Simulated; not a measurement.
CoPt (L1₀ or tetragonal B2), relaxed and computed with several functionals (plane waves, PAW).

| functional | a (Å) | c (Å) | V (Å³/atom) | ΔH_f (eV/atom) | B₀ by P(V) fit (GPa) | spin order, net moment (μB/atom) |
|---|---|---|---|---|---|---|
| r²SCAN | … | … | … | … | … | … |
| PBEsol | 2.658 | 3.663 | 12.94 | -0.07 | 251 | ferromagnetic; net 1.10 |
| PBE | 2.693 | 3.727 | 13.52 | -0.09 | 217 | ferromagnetic; net 1.13 |

Question: Fill in the missing entries.

Answer: 
- r²SCAN, a (Å): 2.676
- r²SCAN, c (Å): 3.730
- r²SCAN, V (Å³/atom): 13.35
- r²SCAN, ΔH_f (eV/atom): -0.14
- r²SCAN, B₀ by P(V) fit (GPa): 228
- r²SCAN, spin order, net moment (μB/atom): ferromagnetic; net 1.22

Spin orders computed, not proven ground states: CoPt, L1₀ or tetragonal B2 with r²SCAN ferromagnetic; CoPt, L1₀ or tetragonal B2 with PBEsol ferromagnetic; CoPt, L1₀ or tetragonal B2 with PBE ferromagnetic. All cells were relaxed under the symmetry of their starts (and spin orders); stability against distortions was not tested throughout. Spin–orbit coupling is left out wherever it is not named.

Potentials: the earlier of the program's two PAW sets. The files were generated under PBE; for other functionals the program regenerates the frozen cores, and for LDA and PBEsol the local potential too.

The program is a plane-wave DFT code.

Formation energies count from the lowest solids of the elements computed at the same level, not from gases.
